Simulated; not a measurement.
ScPt3 in space group I4/mmm (No. 139; Pt on 2b, Pt on 4d, Sc on 2a), DFT-PBEsol with PAW potentials, all energies at zero smearing, with the estimated change up to a 700 eV cutoff added, with one set of potentials and settings (totals compare only within such a set). Cell of 4 atoms (3 Pt, 1 Sc): -39271.149 eV.

```
element                reference phase  E (eV/atom)
-------  -----------------------------  -----------
Pt          Fm-3m, 1 atoms in the cell  -12385.3838
Sc       P6_3/mmc, 2 atoms in the cell   -2111.3717
```

Formation energy per atom, worked out: (-39271.149 − 3×(-12385.3838) − 1×(-2111.3717))/4 = -0.906 eV/atom (-87 kJ per mol of atoms), at 0 K, without zero-point energy or fitted corrections.

A made-up cell: these elements were put on the sites of a structure type; neither database checked (COD, Materials Project) lists it. COD files the formula under space group No. 221. Whether it is the stable phase at ambient conditions was not checked. Symmetry was held in the PBEsol relaxation; its stability against distortions is not shown here. The run is not spin-polarised. The references are the lowest solids computed at this level, not always the standard phases. Scalar-relativistic: spin–orbit coupling is off unless named, which matters more the heavier the elements.

Potentials: the earlier of the program's two PAW sets. The files were generated under PBE; for other functionals the program regenerates the frozen cores, and for LDA and PBEsol the local potential too.
